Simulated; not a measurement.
Te2W in space group I4_1/amd (No. 141; W on 4b, Te on 8e), PBE in a plane-wave PAW code, all energies at zero smearing, with the estimated change up to a 700 eV cutoff added, with one set of potentials and settings (totals compare only within such a set). Cell of 6 atoms (2 W, 4 Te): -48686.595 eV.

```csv
element,reference phase,E (eV/atom)
W,"Im-3m, 1 atoms in the cell",-10384.8193
Te,"P3_221, 3 atoms in the cell",-6979.9590
```

Formation energy per atom, worked out: (-48686.595 − 2×(-10384.8193) − 4×(-6979.9590))/6 = 0.480 eV/atom (46 kJ per mol of atoms), at 0 K, without zero-point energy or fitted corrections.

A made-up cell: these elements were put on the sites of a structure type; neither database checked (COD, Materials Project) lists it. COD files the formula under space group No. 31. Its standing as an ambient phase is unchecked. The cell was relaxed with PBE under the symmetry of its start; its stability against distortions is not shown here. No spin polarisation was allowed. The references are the lowest solids computed at this level, not always the standard phases. Scalar-relativistic: spin–orbit coupling is off unless named, which matters more the heavier the elements.

Potentials: the later of the program's two PAW sets.
